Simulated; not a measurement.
ZrH$_{2}$:
```
CELL_PARAMETERS angstrom
     -1.76087     1.76087     2.21491
      1.76087    -1.76087     2.21491
      1.76087     1.76087    -2.21491
ATOMIC_POSITIONS crystal
  Zr 0.00000 0.00000 0.00000
  H  0.75000 0.25000 0.50000
  H  0.25000 0.75000 0.50000
```

This is the r²SCAN-relaxed structure.

Problem. All from r²SCAN (plane waves, PAW), unless another level is named. Predict the electronic character.

Solution. metallic (no gap).

Problem. Next, the density of states at the Fermi level?

Solution. 0.17 states/eV per atom (mean over ±0.08 eV).

Problem. What about the formation energy from the elements (no fitted shifts)?

Solution. -0.64 eV/atom.

Space group I4/mmm. The workflow started from a Materials Project entry (that database holds measured and hypothetical structures alike); the Crystallography Open Database files this formula in space group No. 139, but the cells were not matched. Whether it is the stable phase at ambient conditions was not checked. The r²SCAN relaxation kept the symmetry of its start; whether a distortion lowers the energy is not shown. No spin polarisation was allowed. The references are the lowest solids computed at this level, not always the standard phases (solids in place of the gases). Scalar-relativistic: spin–orbit coupling is off unless named, which matters more the heavier the elements.

Potentials: the later of the program's two PAW sets.
